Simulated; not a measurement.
Starting cell, HgSe (zinc blende):

```
CELL_PARAMETERS angstrom
      0.00000     3.12999     3.12999
      3.12999     0.00000     3.12999
      3.12999     3.12999     0.00000
ATOMIC_POSITIONS crystal
  Se 0.75000 0.75000 0.75000
  Hg 0.00000 0.00000 0.00000
```

Two-dimensional scan of atom 1 (Se, nearest neighbour Hg at 2.711 Å; its periodic images, 4.4 Å or more away, move with it): u runs along (1.000, 0.000, 0.000), v along (0.000, 0.000, 1.000) (Cartesian). Cell and other atoms are fixed.

Level of theory: PBE (plane waves to 420 eV, PAW, scalar-relativistic). k mesh 10×10×10 (Γ-centred), Fermi-Dirac smearing 0.05 eV. Compression counts positive. Points where atoms come too close for the PAW data are left out (x in tables, blank in figures). With partly filled bands, energies and forces of such displacements shift with the k mesh and the smearing. At this level the bands of HgSe touch or barely overlap. HgSe was relaxed with its symmetry unable to fall. Spin-orbit coupling is left out, though Hg is heavy. The relaxed volume of HgSe is well above the measured one; the method has no dispersion term. The last digit holds for this mesh only.

Changes of P (GPa) from the point u = 0.000 Å, v = 0.000 Å when one coordinate moves alone (two changes are said to add if the coupling is within 5 % of the smaller one, nearly so within 20 %):

```csv
point,change
"u = 0.000 Å, v = -0.890 Å",9.57
"u = 0.000 Å, v = -0.445 Å",2.81
"u = -0.890 Å, v = 0.000 Å",9.57
"u = -0.445 Å, v = 0.000 Å",2.81
"u = 0.445 Å, v = 0.000 Å",2.81
"u = 0.890 Å, v = 0.000 Å",9.57
"u = 0.000 Å, v = 0.445 Å",2.81
"u = 0.000 Å, v = 0.890 Å",9.57
```

### Question
Do the two effects add at u = -0.890 Å, v = -0.445 Å? Give the computed change.

### Answer
The sum of the single changes is 9.57 + (2.81) = 12.38; the calculation gives 18.58, so the coupling contributes 6.20 (over 20 % of the smaller single change, not additive).

### Question
Do the two effects add at u = -0.445 Å, v = -0.445 Å? Give the computed change.

### Answer
The sum of the single changes is 2.81 + (2.81) = 5.62; the calculation gives 7.39, so the coupling contributes 1.77 (over 20 % of the smaller single change, not additive).

(For displaced atoms, the force is minus the slope of the energy, and its curvature is a force constant, which sets phonon frequencies.)
